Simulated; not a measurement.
AgI (zinc blende, F-43m) under volume change, HSE06 (plane waves, PAW), scaled uniformly.

```csv
V (Å³/atom),E − E(relaxed) (meV/atom),P (GPa),gap on the k-mesh (eV)
32.975,29.4,3.18,2.49
34.062,12.3,1.92,2.49
35.149,2.9,0.88,2.50
36.236,0.0,0.02,2.51
37.323,2.3,-0.69,2.51
38.410,9.1,-1.28,2.52
39.498,19.5,-1.77,2.52
```

**Question.** What does a third-order Birch–Murnaghan fit give for V₀, B₀ and B′?

**Answer.** V₀ = 36.26 Å³/atom, B₀ = 25.9 GPa, B′ = 5.3.

**Question.** How does the gap respond to pressure near equilibrium?

**Answer.** dE_g/d ln V ≈ 0.2 eV, so dE_g/dP = −(dE_g/d ln V)/B₀ ≈ -7.9 meV/GPa (for the gap sampled on this mesh).

The HSE06 relaxation kept the symmetry of its start. No spin polarisation was allowed. Scalar-relativistic: spin–orbit coupling is off unless named, which matters more the heavier the elements.

Potentials: the later of the program's two PAW sets.
